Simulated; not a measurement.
An unnamed-code run. Input:

Unnamed-code input:
```yaml
crystal:
  lattice:
    - [5.3856933937, 0.0, 0.0]
    - [-2.6928466968, 4.6641472959, 0.0]
    - [0.0, 0.0, 5.2669907263]
  atoms:
    - { symbol: C, position: [0.0, 0.0, 0.3801384897] }
    - { symbol: C, position: [0.0, 0.0, 0.6198615103] }
    - { symbol: Rb, position: [0.3333333333, 0.6666666667, 0.2835038382] }
    - { symbol: Rb, position: [0.6666666667, 0.3333333333, 0.7164961618] }
    - { symbol: Pd, position: [0.0, 0.0, 0.0] }
kpoints:
  mp_grid: { grid: [6, 6, 5] }
  band_path:
    path:
      - [[0.0, 0.0, 0.0], [0.5, 0.0, 0.0], [0.3333333333, 0.3333333333, 0.0], [0.0, 0.0, 0.0], [0.0, 0.0, 0.5], [0.5, 0.0, 0.5], [0.3333333333, 0.3333333333, 0.5], [0.0, 0.0, 0.5]]  # Γ-M-K-Γ-A-L-H-A
      - [[0.5, 0.0, 0.5], [0.5, 0.0, 0.0]]  # L-M
      - [[0.3333333333, 0.3333333333, 0.5], [0.3333333333, 0.3333333333, 0.0]]  # H-K
      - [VBM, CBM]
    npoints: 12
hamiltonian:
  xc: r2scan
  pseudopotentials: { kind: paw }
scf:
  n_extra_bands: 10
  convergence: { dr2_threshold: 0.0000000001 }
  occupations: { method: fixed }
checkpoint: { write: static.run }
output:
  forces: true
  stress: true
  eigenvalues: true
  cutoff_correction: 700 eV
  dos:
    e_range: [-15.0, 12.0]
    de: 0.05
    nscf_kmesh: { grid: [9, 9, 8] }
    projected: { site_lists: { cell: [C, Pd, Rb] } }
```

Output (shortened):

```
Pseudopotentials: kind: paw
Pseudopotential: C, paw, valence charge 4
Pseudopotential: Rb, paw, valence charge 9
Pseudopotential: Pd, paw, valence charge 18
Functional definition: r2SCAN
Crystal: 5 atoms, lattice volume = 132.305 Å³
Basis set: ecut = 500 eV, 3367 PW (Γ), exchange–correlation on 160×160×160 points (64 copies of the dense FFT grid, shifted against one another)
Bands: 32, of which v1, the nominal top of the filled ones, is band 22 counted from 1 (21 counted from 0)
Symmetry: 12 space group operations
Space group: P-3m1 (ITA 164), of the structure as read, at distance tolerance 5.1e-5 Å
k-points: 27 of 180
PAW frozen core: C, regenerated for the run's functional
PAW frozen core: Rb, regenerated for the run's functional
PAW frozen core: Pd, regenerated for the run's functional
Initial wavefunctions: pseudopotential atomic-orbital guess
Eigensolver: davidson
Functional: x = r2scan, c = r2scan; τ floored in thin density (d = 2e-4 eV/Å³)
SCF iter   1: F=—  HF=-14045.255091 eV  |F-HF|=—  |Δ(HF+E_count)|=         —  Δρ=6.48e-3  dr2=4.29e-2  dr2_τ=3.09e-1  ethr=1.77e-3  ⟨swp⟩=5.0  Hψ=3443  notcnv=0  defer=208
all-band conjugate gradients solve this SCF's bands
preconditioner: auto → Resta (q_TF=auto, 2.271 Å⁻¹)
SCF iter   2: F=—  HF=-14045.291477 eV  |F-HF|=—  |Δ(HF+E_count)|=   3.64e-2  Δρ=4.14e-3  dr2=1.16e-2  dr2_τ=1.97e-3  ethr=9.76e-5  ⟨swp⟩=2.7  Hψ=1601  notcnv=0  defer=214
SCF iter   3: F=—  HF=-14045.288828 eV  |F-HF|=—  |Δ(HF+E_count)|=   2.65e-3  Δρ=1.96e-3  dr2=2.77e-3  dr2_τ=2.85e-4  ethr=2.64e-5  ⟨swp⟩=2.0  Hψ=1162  notcnv=0  defer=215
SCF iter   4: F=—  HF=-14045.288234 eV  |F-HF|=—  |Δ(HF+E_count)|=   5.95e-4  Δρ=8.48e-4  dr2=5.01e-4  dr2_τ=3.48e-5  ethr=6.29e-6  ⟨swp⟩=2.0  Hψ=875  notcnv=0  defer=215
SCF iter   5: F=—  HF=-14045.288141 eV  |F-HF|=—  |Δ(HF+E_count)|=   9.22e-5  Δρ=1.94e-4  dr2=2.41e-5  dr2_τ=2.05e-6  ethr=1.14e-6  ⟨swp⟩=2.1  Hψ=1006  notcnv=0  defer=202
SCF iter   6: F=—  HF=-14045.288139 eV  |F-HF|=—  |Δ(HF+E_count)|=   2.49e-6  Δρ=3.34e-5  dr2=9.94e-7  dr2_τ=9.60e-8  ethr=5.48e-8  ⟨swp⟩=2.6  Hψ=1205  notcnv=0  defer=113
SCF iter   7: F=—  HF=-14045.288133 eV  |F-HF|=—  |Δ(HF+E_count)|=   5.62e-6  Δρ=5.13e-6  dr2=3.50e-8  dr2_τ=2.24e-9  ethr=2.26e-9  ⟨swp⟩=2.1  Hψ=1211  notcnv=0  defer=83
SCF iter   8: F=—  HF=-14045.288133 eV  |F-HF|=—  |Δ(HF+E_count)|=   2.11e-8  Δρ=1.42e-6  dr2=4.29e-9  dr2_τ=4.62e-10  ethr=7.96e-11  ⟨swp⟩=2.1  Hψ=1268  notcnv=0  defer=83
SCF iter  10: F=-14045.288133 eV  HF=-14045.288133 eV  |F-HF|=7.28e-12  |Δ(HF+E_count)|=  1.38e-10  Δρ=6.63e-8  dr2=8.20e-12  dr2_τ=6.58e-13  ethr=1.00e-12  ⟨swp⟩=12.7  Hψ=5245  notcnv=0
SCF 1 converged in 10 iterations: F = -14045.288133 eV  dr2 = 8.20e-12
NSCF: frozen V_eff on 34 k-points
NSCF: frozen V_eff on 34 k-points
NSCF: frozen V_eff on 34 k-points
NSCF: frozen V_eff on 23 k-points
NSCF: frozen V_eff on 11 k-points
NSCF: frozen V_eff on 11 k-points
NSCF: frozen V_eff on 11 k-points
NSCF: frozen V_eff on 7 k-points
NSCF: frozen V_eff on 124 k-points
NSCF: frozen V_eff on 81 k-points
SCF converged after 10 iterations
Free energy (F): -14045.288133 eV
Harris-Foulkes:  -14045.288133 eV  (|F-HF|=7.28e-12)
Internal energy: -14045.288133 eV  (E = F + TS)
E sigma→0 (E₀):  -14045.288133 eV
Estimated correction to a cutoff of 700 eV: -0.011490 eV
Fermi energy:    5.112004 eV
--- Per-component energies (eV) ---
  E_band       = -559.855508
  E_kinetic    = 1077.020523
  E_local      = -4977.547191  (includes V_loc(G=0)·N_el)
  E_nonlocal   = 615.429987
  E_hartree    = 1892.064729
  E_xc         = -503.317899
  E_vxc        = -665.034232  (∫ρ·V_xc dr)
  E_paw        = -9242.634158  (= ΣΔE_a)
  E_vpaw       = -435.562862  (= ΣTr[D̂ρ^β])
  E_aug_tail   = 0.000113  (compensation charges beyond the density's cutoff)
  E_vtau       = 41.708654  (kinetic-family band-sum trace: ∫τ·v_τ [+ j·A + Jᵃ·Aᵃ] dr)
  E_ewald      = -2905.508749
  E_core_change = -0.795489  (= ΣΔE_core)
  E_smearing   =  0.000000  (= −TS)
  E_closure    = 0.000000  (closes the sum)
  Σ components = -14045.288133   (vs F -14045.288133, Δ=0.00e0)
  [band-id]    e_kinetic+e_local+e_nonlocal+2·e_hartree+e_vxc+e_vpaw+e_augmentation_tail+e_vtau = -559.855551   (vs E_band -559.855508, Δ=-4.31e-5)
--- Forces (eV/Å), atoms counted from 1 ---
  atom   1  C      0.00000000     0.00000000     0.00068281
  atom   2  C      0.00000000     0.00000000    -0.00068281
  atom   3  Rb     0.00000000     0.00000000    -0.00026434
  atom   4  Rb     0.00000000     0.00000000     0.00026434
  atom   5  Pd     0.00000000     0.00000000     0.00000000
  max |Σ_I F_I| component: 3.15e-17 eV/Å
--- Stress (GPa, compression-positive) ---
       -0.000806       0.000000       0.000000
        0.000000      -0.000806       0.000000
        0.000000       0.000000      -0.001774
  P = ⅓ Tr σ = -0.0011 GPa (-0.011 kbar)
  The stress holds the Pulay correction. Without it, at fixed plane waves, as pw.x and ABINIT print it: P = -0.0499 GPa
  The stress includes an estimate of the error left by incomplete SCF convergence (largest component 0.0000 GPa).
--- Band table (eV; the first three rows and the last of 27) ---
  k-point 0: bands = ["-80.1366", "-45.3202", "-44.9077", "-44.9077", "-22.6880", "-22.6080", "-8.6858", "-6.4479", "-6.3105", "-6.3105", "-6.1194", "-6.0657", "-6.0657", "0.0706", "0.2628", "2.7960", "2.7960", "3.3411", "3.3411", "3.9280", "4.0809", "4.0809", "9.1920", "9.2560", "10.6250", "10.6250", "10.8371", "10.8371", "11.7360", "11.7360", "12.3160", "13.1061"]
  k-point 1: bands = ["-80.1366", "-45.3202", "-44.9077", "-44.9077", "-22.6829", "-22.6127", "-8.6454", "-6.4276", "-6.2919", "-6.2919", "-6.1627", "-6.0832", "-6.0832", "-1.1430", "1.7067", "2.2816", "2.2816", "4.0100", "4.0630", "4.0630", "4.1331", "4.1331", "9.1470", "9.2532", "9.2532", "9.6688", "11.4920", "11.4920", "11.8223", "12.2383", "12.2383", "12.8117"]
  k-point 2: bands = ["-80.1366", "-45.3202", "-44.9077", "-44.9077", "-22.6726", "-22.6223", "-8.5775", "-6.3639", "-6.2627", "-6.2518", "-6.2518", "-6.1215", "-6.1215", "-1.8969", "1.9080", "1.9080", "2.9390", "4.0718", "4.0718", "4.1004", "5.0901", "5.0901", "8.0638", "8.0638", "9.2699", "10.0465", "11.4051", "11.4051", "11.5462", "11.9726", "11.9726", "13.5585"]
  k-point 26: bands = ["-80.1366", "-45.3202", "-44.9077", "-44.9077", "-22.6456", "-22.6456", "-8.6668", "-6.4979", "-6.4979", "-6.1706", "-6.1109", "-6.0497", "-6.0497", "-1.7813", "1.9378", "1.9378", "3.0959", "4.0799", "4.0799", "4.5839", "5.0698", "5.0698", "7.6714", "7.6714", "10.0641", "10.0641", "10.8611", "11.4482", "11.4482", "11.6209", "13.1433", "13.4432"]
  band table: 32 of 32 bands, residual norms ≤ 1.0e-3 eV
```

Cost: around 80 core-seconds (rough) on shared cores.

The workflow started from an entry of the Crystallography Open Database (COD). Whether it is the stable phase at ambient conditions was not checked. Symmetry was held in the r²SCAN relaxation; its stability against distortions is not shown here. The run is not spin-polarised. Scalar-relativistic: spin–orbit coupling is off unless named, which matters more the heavier the elements.

Potentials: the later of the program's two PAW sets.

The unnamed code is a plane-wave DFT program.
